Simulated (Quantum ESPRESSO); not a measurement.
CsPbBr3, space group P4/mmm (No. 123):

```xyz
5
Lattice="5.8891 0.0000 0.0000 0.0000 5.8891 0.0000 0.0000 0.0000 6.0676" Properties=species:S:1:pos:R:3 pbc="T T T"
Cs     0.0000     0.0000     0.0000
Pb     2.9446     2.9446     3.0338
Br     2.9446     2.9446     0.0000
Br     0.0000     2.9446     3.0338
Br     2.9446     0.0000     3.0338
```
The cell was made here from a computed Materials Project entry: strained by +2 % along the cube axis and by -1 % across it, atoms relaxed (PBE without dispersion, pw.x of a modified build of Quantum ESPRESSO, symmetry kept). The parent is CsPbBr3 in Pm-3m. Stability against distortions was not tested.

```csv
site,Wyckoff letter,site symmetry
Cs,a,4/mmm
Pb,d,4/mmm
Br1,c,4/mmm
Br2,e,mmm
```

Cores are frozen. Against all-electron runs on small test molecules, this scheme's |Vzz| missed by −5 % on Br. Cs, Pb had no test against all-electron runs. Spin–orbit coupling is left out, a limit on Cs, Pb.

Q: Where does symmetry force the field gradient to vanish or to be axial, and what does the PAW reconstruction of the field gradient on a scalar-relativistic PBE ground state (Quantum ESPRESSO, JTH datasets) give?

A: 
```json
[
 {"site": "Cs", "by symmetry": "axial, η = 0 (an axis of order 3 or more)", "Vzz (a.u.)": "0.020", "η_Q": "0.00"},
 {"site": "Pb", "by symmetry": "axial, η = 0 (an axis of order 3 or more)", "Vzz (a.u.)": "0.660", "η_Q": "0.00"},
 {"site": "Br1", "by symmetry": "axial, η = 0 (an axis of order 3 or more)", "Vzz (a.u.)": "2.007", "η_Q": "0.00"},
 {"site": "Br2", "by symmetry": "η is free", "Vzz (a.u.)": "1.986", "η_Q": "0.06"}
]
```
